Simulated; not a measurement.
A run. Input:

Input:
```yaml
crystal:
  lattice:
    - [1.5767886236, -5.829629652, 0.0]
    - [1.5767886236, 5.829629652, 0.0]
    - [0.0, 0.0, 3.3189385786]
  atoms:
    - { symbol: Al, position: [0.0, 0.0, 0.0] }
    - { symbol: Nb, position: [0.3576035849, 0.6423964151, 0.5] }
    - { symbol: Nb, position: [0.6423964151, 0.3576035849, 0.5] }
    - { symbol: B, position: [0.2108399197, 0.7891600803, 0.0] }
    - { symbol: B, position: [0.7891600803, 0.2108399197, 0.0] }
kpoints:
  mp_grid: { grid: [13, 13, 12] }
basis: { xc_grid: 2 }
hamiltonian:
  xc: pbe
  pseudopotentials: { kind: paw }
scf:
  occupations: { method: gaussian, width: 0.05 }
relax:
  f_tol: 0.01
  max_steps: 60
  cell: { stress_tol: 0.015 }
output: { eigenvalues: true }
```

Output (shortened):

```
Pseudopotential: Al, paw, valence charge 3
Pseudopotential: Nb, paw, valence charge 13
Pseudopotential: B, paw, valence charge 3
Functional definition: PBE
Crystal: 5 atoms, lattice volume = 61.016 Å³
Basis set: ecut = 420 eV, 1217 PW (Γ), exchange–correlation on 90×90×48 points (8 copies of the dense FFT grid, shifted against one another)
Bands: 23, of which v1, the nominal top of the filled ones, is band 18 counted from 1 (17 counted from 0)
Symmetry: 8 space group operations
Space group: Cmmm (ITA 65), of the structure as read, at distance tolerance 3.9e-5 Å
k-points: 343 of 2028
SCF 1 converged in 6 iterations: F = -9956.662457 eV  dr2 = 1.24e-8
relax step   1: F+E_penalty+E_count = -9956.66245709 eV  Δ(F+E_penalty+E_count) = +0.000e0 eV  max|allowed force component| = 2.932e-2 eV/Å  Δτ_max = 0.0000 Å  P = -0.021 GPa  Ω = 61.016 Å³  (6 SCF iters, dr2 threshold 1.00e-7 eV, accepted)
Crystal: 5 atoms, lattice volume = 60.974 Å³
Basis set: ecut = 420 eV, 1209 PW (Γ), exchange–correlation on 90×90×48 points (8 copies of the dense FFT grid, shifted against one another)
SCF 2 converged in 6 iterations: F = -9956.662532 eV  dr2 = 2.92e-10
relax step   2: F+E_penalty+E_count = -9956.66253216 eV  Δ(F+E_penalty+E_count) = -7.507e-5 eV  max|allowed force component| = 3.169e-2 eV/Å  Δτ_max = 0.0031 Å  P = +0.023 GPa  Ω = 60.974 Å³  energy of the carried Pulay correction = +2.962e-5 eV  (6 SCF …
Crystal: 5 atoms, lattice volume = 60.998 Å³
SCF 3 converged in 6 iterations: F = -9956.662591 eV  dr2 = 4.01e-11
relax step   3: F+E_penalty+E_count = -9956.66259141 eV  Δ(F+E_penalty+E_count) = -5.925e-5 eV  max|allowed force component| = 9.548e-3 eV/Å  Δτ_max = 0.0017 Å  P = +0.013 GPa  Ω = 60.998 Å³  energy of the carried Pulay correction = +1.260e-5 eV  (6 SCF …
Crystal: 5 atoms, lattice volume = 61.002 Å³
SCF 4 converged in 6 iterations: F = -9956.662593 eV  dr2 = 1.67e-12
relax step   4: F+E_penalty+E_count = -9956.66259337 eV  Δ(F+E_penalty+E_count) = -1.955e-6 eV  max|allowed force component| = 3.804e-3 eV/Å  Δτ_max = 0.0011 Å  P = +0.011 GPa  Ω = 61.002 Å³  energy of the carried Pulay correction = +9.753e-6 eV  (6 SCF …
Crystal: 5 atoms, lattice volume = 61.010 Å³
SCF 5 converged in 6 iterations: F = -9956.662593 eV  dr2 = 4.36e-12
relax step   5: F+E_penalty+E_count = -9956.66259317 eV  Δ(F+E_penalty+E_count) = +1.964e-7 eV  max|allowed force component| = 4.738e-4 eV/Å  Δτ_max = 0.0003 Å  P = -0.007 GPa  Ω = 61.010 Å³  energy of the carried Pulay correction = +4.472e-6 eV  (6 SCF …
Crystal: 5 atoms, lattice volume = 61.010 Å³
SCF 6 converged in 8 iterations: F = -9956.662594 eV  dr2 = 4.20e-17
relax step   6: F+E_penalty+E_count = -9956.66259400 eV  Δ(F+E_penalty+E_count) = -8.308e-7 eV  max|allowed force component| = 4.747e-4 eV/Å  Δτ_max = 0.0000 Å  P = -0.007 GPa  Ω = 61.010 Å³  stress off target by 1.30e-2 GPa  SCF on the basis re-selected at …
SCF converged after 8 iterations
Stability not checked: this state was not tested for a lower state beside it, because too few of the mixer's solves of this state at the end of the SCF gave a …
Free energy (F): -9956.662594 eV
Harris-Foulkes:  -9956.662594 eV  (|F-HF|=0.00e0)
Internal energy: -9956.658161 eV  (E = F + TS)
E sigma→0 (E₀):  -9956.660378 eV
Entropy (-TS):   -0.004433 eV (-0.887 meV/atom)
Fermi energy:    15.618995 eV
--- Per-component energies (eV) ---
  E_band       = -128.133924
  E_kinetic    = 914.300943
  E_local      = -1842.446632  (includes V_loc(G=0)·N_el)
  E_nonlocal   = 270.630092
  E_hartree    = 644.190464
  E_xc         = -458.138765
  E_vxc        = -535.369499  (∫ρ·V_xc dr)
  E_paw        = -6771.195780  (= ΣΔE_a)
  E_vpaw       = -223.629765  (= ΣTr[D̂ρ^β])
  E_aug_tail   = 0.000008  (compensation charges beyond the density's cutoff)
  E_ewald      = -2713.998493
  E_smearing   = -0.004433  (= −TS)
  E_closure    = 0.000000  (closes the sum)
  Σ components = -9956.662594   (vs F -9956.662594, Δ=0.00e0)
--- Forces (eV/Å), atoms counted from 1 ---
  atom   1  Al     0.00000000     0.00000000     0.00000000
  atom   2  Nb     0.00000000     0.00047468     0.00000000
  atom   3  Nb     0.00000000    -0.00047468     0.00000000
  atom   4  B      0.00000000    -0.00027282     0.00000000
  atom   5  B      0.00000000     0.00027282     0.00000000
  max |Σ_I F_I| component: 0.00e0 eV/Å
--- Stress (GPa, compression-positive) ---
       -0.009552       0.000000       0.000000
        0.000000       0.001534       0.000000
        0.000000       0.000000      -0.013004
  P = ⅓ Tr σ = -0.0070 GPa (-0.070 kbar)
--- Band table (eV; the first three rows and the last of 343) ---
  k-point 0: bands = ["-39.2479", "-39.1646", "-15.7055", "-15.3606", "-15.2511", "-15.1653", "-15.0622", "-15.0280", "3.7172", "8.0210", "8.7124", "11.8981", "12.1787", "12.7473", "12.7652", "13.1755", "16.9046", "17.1076", "17.1135", "17.3763", "17.6622", "17.7084", "18.3048"]
  k-point 1: bands = ["-39.2465", "-39.1632", "-15.7022", "-15.3825", "-15.2703", "-15.1631", "-15.0605", "-15.0263", "3.8097", "8.1393", "8.6158", "11.9314", "12.1275", "12.7359", "12.7868", "13.2592", "16.6724", "16.8742", "17.0108", "17.0181", "17.4306", "18.2696", "18.4489"]
  k-point 2: bands = ["-39.2426", "-39.1596", "-15.6933", "-15.4422", "-15.3226", "-15.1570", "-15.0558", "-15.0215", "4.0684", "8.3955", "8.4810", "11.8316", "11.9797", "12.7602", "12.8640", "13.5065", "16.2299", "16.3743", "16.5353", "16.8755", "17.2471", "18.4546", "19.0190"]
  k-point 342: bands = ["-39.2179", "-39.1536", "-15.6630", "-15.5509", "-15.5379", "-15.1617", "-15.1422", "-14.9910", "5.1772", "8.7579", "9.7377", "10.9086", "11.2740", "12.3806", "12.6572", "12.9689", "15.3535", "15.4090", "15.4483", "17.7102", "18.6814", …
--- Relaxed structure (5 steps of the walk, 5 accepted, 1 SCFs on fresh bases) ---
  F+E_penalty+E_count = -9956.66259400 eV   max|allowed force component| = 4.747e-4 eV/Å   (the final SCF, on the basis selected at the relaxed cell)
  cell:  # Å, volume = 61.0096 Å³
    - [1.5753096052016833, -5.8362172406455795, -2.7002411104380646e-19]
    - [1.5753096052016833, 5.8362172406455795, 2.7002411104380646e-19]
    - [0.0, 1.537307672688947e-19, 3.3179574843144057]
  atoms:
    - { symbol: Al, position: [0.0, 0.0, 0.0] }
    - { symbol: Nb, position: [0.3577067811160901, 0.6422932188839101, 0.5] }
    - { symbol: Nb, position: [0.6422932188839101, 0.3577067811160901, 0.5] }
    - { symbol: B, position: [0.21097363071418423, 0.7890263692858157, 0.0] }
    - { symbol: B, position: [0.7890263692858157, 0.21097363071418423, 0.0] }
```

Cost: around 2.7 core-minutes (rough) on shared cores.

The start of the workflow was typed in or built on a structure type; neither database checked (COD, Materials Project) lists it. Its standing as an ambient phase is unchecked. The PBE relaxation kept the symmetry of its start; its stability against distortions is not shown here. No spin polarisation was allowed. Spin–orbit coupling is left out wherever it is not named.

Potentials: the later of the program's two PAW sets.

The program is a plane-wave DFT code.
